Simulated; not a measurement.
ZnS (rock salt), relaxed and computed with several functionals (plane waves, PAW).

| functional | a (Å) | gap (eV) | B₀ by P(V) fit (GPa) |
|---|---|---|---|
| r²SCAN | [?] | [?] | [?] |
| HSE06 | 5.078 | 0.72 | 95.3 |
| PBE | 5.104 | none | 86.1 |

Question: What belongs in the gaps?

Answer: 
- r²SCAN, a (Å): 5.062
- r²SCAN, gap (eV): 0.13
- r²SCAN, B₀ by P(V) fit (GPa): 97.9

Not the usual ambient phase: ZnS, rock salt. All cells were relaxed under the symmetry of their starts (and spin orders); stability against distortions was not tested throughout.

Potentials: the later of the program's two PAW sets.

The program is a plane-wave DFT code.
